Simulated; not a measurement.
# Does relaxation matter for the field gradients of TlCl with iodine replacing Cl?

Start: a supercell of TlCl (CsCl type, Pm-3m) built from a structure deposited in the COD (the entry's cell lengths or inner coordinates differ somewhat from later room-temperature determinations), with all atoms left at the host's positions.

Space group Fm-3m (No. 225); a = 15.3360 Å.

| site | Wyckoff | site symmetry | x | y | z |
| --- | --- | --- | --- | --- | --- |
| Tl1 | 32f | .3m | 0.3750 | 0.8750 | 0.8750 |
| Tl6 | 32f | .3m | 0.6250 | 0.1250 | 0.3750 |
| I | 4b | m-3m | 0.5000 | 0.0000 | 0.0000 |
| Cl18 | 24d | m.mm | 0.5000 | 0.2500 | 0.2500 |
| Cl21 | 8c | -43m | 0.7500 | 0.2500 | 0.2500 |
| Cl24 | 24e | 4m.m | 0.7500 | 0.5000 | 0.5000 |
| Cl28 | 4a | m-3m | 0.0000 | 0.5000 | 0.5000 |

One atom of each set is listed; the run and its k-mesh use a cell of 32 atoms with edges of 10.84, 10.84, 10.84 Å.

Method: Kohn–Sham DFT, PBE, plane waves and PAW, scalar-relativistic, 420 eV cutoff, Γ-centred 2×2×2 k-points, Fermi–Dirac smearing 0.01 eV.

The largest force at the start is 0.37 eV/Å. Relaxing the ions at fixed cell moves them by 0.119 Å at most (atom 4, Tl) and 0.067 Å rms.

```csv
site,moved (Å),first shell before,first shell after,V_zz before (10²¹ V/m²),η before
Tl1,0.119,"7 Cl at 3.32 Å, 1 I at 3.32 Å","7 Cl at 3.20–3.39 Å, 1 I at 3.44 Å; also 3 Tl at 3.79 Å",-5.49,0.00
Tl6,0.037,8 Cl at 3.32 Å,8 Cl at 3.28–3.36 Å,-0.35,0.00
I,0.000,8 Tl at 3.32 Å,8 Tl at 3.44 Å,0.00,–
Cl18,0.000,8 Tl at 3.32 Å,8 Tl at 3.28–3.33 Å,-0.051,0.55
Cl24,0.057,8 Tl at 3.32 Å,8 Tl at 3.28–3.39 Å,0.008,0.00
```

(1) What are V_zz and η after the relaxation?

## Answers

(1) 

| site | V_zz after | η after | change of V_zz |
| --- | --- | --- | --- |
| Tl1 | -5.83 | 0.00 | -0.34 |
| Tl6 | 0.86 | 0.00 | +1.21 |
| I | 0.00 | – | 0.00 |
| Cl18 | 0.35 | 0.57 | +0.40 |
| Cl24 | -0.34 | 0.00 | -0.35 |

The largest change of V_zz is on Tl6, from -0.35 to 0.86. In per cent, |V_zz| changes by +6 on Tl (all sites that start above 0.5). V_zz changes sign on Tl6 (same axis), Cl18 (same axis). Other sites without a gradient aren't listed.

The defect repeats with the cell of 32 atoms, so it feels its images: sites between two images don't show the values beside a lone defect, and zeros or small values of η there can come from the images' arrangement. Spin–orbit coupling is left out, which by the program's warning shifts gradients at and beside heavy atoms such as Tl by some per cent, and by up to a factor of two.
Before: The neighbours have not yet relaxed around the defect (largest force 0.37 eV/Å), so a real crystal will differ.
After: The relaxation keeps the site symmetry m-3m of the start, so the impurity can't leave its site; a start off the site could end lower.

Time and hardware: of two timed runs behind this (inputs of 32 atoms), the shorter took 61 s of wall time and the longer 2.8 min, on one thread of Arm Neoverse V1. Launch command: `dft run input.yaml --threads 1 --pin off --max-ram 3072MiB --backend cpu --events-out ev --progress --plain --runs-dir out`. The machines were shared with other jobs. The program was a development build.
